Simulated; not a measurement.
Relaxed-ion elastic tensor of SnSe in space group Cmcm (No. 63; Sn on 4c, Se on 4c) in GPa (Voigt order), r²SCAN+D4 (plane waves, PAW); density 4.84 g/cm³, 33.93 Å³ per atom.

```
49.3   6.9   7.3   0.0   0.0   0.0
 6.9  18.6   4.3   0.0   0.0   0.0
 7.3   4.3  69.6   0.0   0.0   0.0
 0.0   0.0   0.0  -4.0   0.0   0.0
 0.0   0.0   0.0   0.0  11.9   0.0
 0.0   0.0   0.0   0.0   0.0  -3.5
```

Problem. Is the crystal mechanically stable?

Solution. No: the smallest eigenvalue of C is -4.0 GPa.

This is a known high-temperature phase of the composition, computed here at zero pressure and temperature. The cell was relaxed with r²SCAN+D4 under the symmetry of its start. At this level the phase is dynamically unstable (imaginary phonons). Spin–orbit coupling is left out wherever it is not named.

Potentials: the later of the program's two PAW sets.
